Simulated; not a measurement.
Mo₂N (anti-anatase), relaxed with PBEsol (plane waves, PAW): a = b = 4.2138 Å, c = 7.9512 Å, α = β = γ = 90.00°.

```
Quantity              Result
--------------------  ------
ΔH_f (eV/atom)         -0.40
B₀ by P(V) fit (GPa)     313
```

Problem. The same phase is relaxed and computed with r²SCAN in the same code. What are the cell and these values now?

Solution. a = 4.2540 Å, b = 4.2540 Å, c = 7.9286 Å, α = 90.00°, β = 90.00°, γ = 90.00°.

ΔH_f (eV/atom): -0.31
B₀ by P(V) fit (GPa): 313

Standing as an ambient phase not checked: Mo2N, anti-anatase. All cells were relaxed under the symmetry of their starts (and spin orders); stability against distortions was not tested throughout. Rows with no word on spin ran without spin polarisation. Scalar-relativistic: spin–orbit coupling is off unless named, which matters more the heavier the elements.

Potentials: the earlier of the program's two PAW sets. The files were generated under PBE; for other functionals the program regenerates the frozen cores, and for LDA and PBEsol the local potential too.

The program is a plane-wave DFT code.

Formation energies count from the lowest solids of the elements computed at the same level, not from gases.
